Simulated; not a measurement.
One crystal and one scan (scan of one atom of the cell) at two levels, PBE-D3(BJ) (plane waves to 420 eV, PAW, scalar-relativistic) and r2SCAN+rVV10 (plane waves to 500 eV, PAW, scalar-relativistic), each from its own relaxed cell and on its own mesh. The cell shown is that of PBE-D3(BJ).

Starting cell, Bi$_{2}$Se$_{3}$ (Bi2Te3 type, space group R-3m):

```xyz
5
Lattice="2.0722 1.1964 9.4827 -2.0722 1.1964 9.4827 0.0000 -2.3927 9.4827" Properties=species:S:1:pos:R:3 pbc="T T T"
Bi     0.0000     0.0000    11.4041
Bi     0.0000     0.0000    17.0439
Se     0.0000     0.0000     0.0000
Se     0.0000     0.0000     5.9889
Se     0.0000     0.0000    22.4591
```

In this cell atom 4 (Se, nearest neighbour Bi at 2.863 Å; its periodic images, 4.1 Å or more away, move with it) is moved by s along Cartesian z, unit vector (0.000, 0.000, 1.000); all other atoms and the cell stay fixed.

Energies are smeared free energies. Bi2Se3 was relaxed with its symmetry unable to fall. Spin-orbit coupling is left out, though Bi is heavy. Both scans cover s from -0.290 to 0.290 Å.

ΔE (meV/cell), each from the undisplaced structure of its own level:

```
s (Å)   PBE-D3(BJ)  r2SCAN+rVV10
------  ----------  ------------
-0.290       247.6         264.7
-0.232       161.9         172.3
-0.174        92.7          98.3
-0.116        41.8          44.1
-0.058        10.5          11.0
0.000          0.0           0.0
0.058         11.0          11.5
0.116         43.9          45.9
0.174         98.9      withheld
0.232        175.6         182.9
0.290        273.7         284.6
```

Estimate the r2SCAN+rVV10 value at 0.174 from the PBE-D3(BJ) value there and the ratio of the two levels in the two nearest given rows on that side of the minimum.

At 0.116 and 0.232 the ratio r2SCAN+rVV10/PBE-D3(BJ) averages 1.044, which gives 1.044 × 98.9 = 103.3 meV/cell. The calculation gives 103.2 meV/cell, +4.3 % against PBE-D3(BJ).

(A displaced cell: forces are minus the slopes of the energy, force constants its curvatures, and phonons follow from these.)
